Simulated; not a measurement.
What DFT gives for K2CF6

```xyz
9
Lattice="3.0976 5.3652 0.0000 -3.0976 5.3652 0.0000 0.0000 0.0000 4.8421" Properties=species:S:1:pos:R:3 pbc="T T T"
C     0.0000    0.0000    0.0000
F    -1.6107    4.5067    0.9587
F     0.0000    1.7168    0.9587
F     1.6107    4.5067    0.9587
F     1.6107    6.2236    3.8833
F    -1.6107    6.2236    3.8833
F     0.0000    9.0135    3.8833
K    -0.0003    3.5769    3.3507
K     0.0003    7.1534    1.4914
```

Single point with PBE, no spin polarisation. Cutoff 420 eV, PAW datasets, 5×5×5 Γ-centred k mesh, fermi-dirac filling (width 0.0346 eV).

(1) What does the stress say?

(2) Which atom feels the largest force, and which way?

(3) What do density and ELF say about some of the short contacts?

(4) Metal or insulator? Give the gap.

(5) Is it stable against the elements?

(6) Which orbitals make up the band edges?

Origin: a known structure type with other elements, at an estimated volume, so it need not be a known compound. Caveats: atoms or cell far from equilibrium.

Answers

(1) The pressure is -12.5 GPa (compression positive), so with the atoms held at these fractions the cell would first shrink; the forces are large, so a full relaxation may end otherwise. The principal stresses -15.6, -15.6, -6.2 GPa differ, so its shape would change too.

(2) The largest is on F2 (and as large on other atoms): 2.56 eV/Å, components (-2.10, 1.22, -0.82). It makes 11° with the line to a nearest neighbour, C1 at 1.97 Å, pointing towards it.

(3) C–F at 1.97 Å: least valence density 0.51 e/Å³ and ELF 0.52 there. K–F at 3.03 Å: least valence density 0.04 e/Å³ and ELF 0.01 there, a closed-shell (ionic or weak) contact. Both are smooth PAW fields, read partly inside the augmentation spheres.

(4) The gap is 0.62 eV, direct at the points sampled.

(5) -1.19 eV an atom against the elements' usual phases (free molecules for gases, crystals otherwise, with no correction for O₂ or N₂), so it is bound against them; other compounds may still compete. Relaxing would lower it.

(6) Within 0.7 eV of the edges, the states project mainly on F p (99 %) below the gap and on F p (73 %) and C s (25 %) above it.

Timing: the run behind this (9 atoms in its input) took 56 s of wall time on one thread (processor not recorded). The program was a development build.
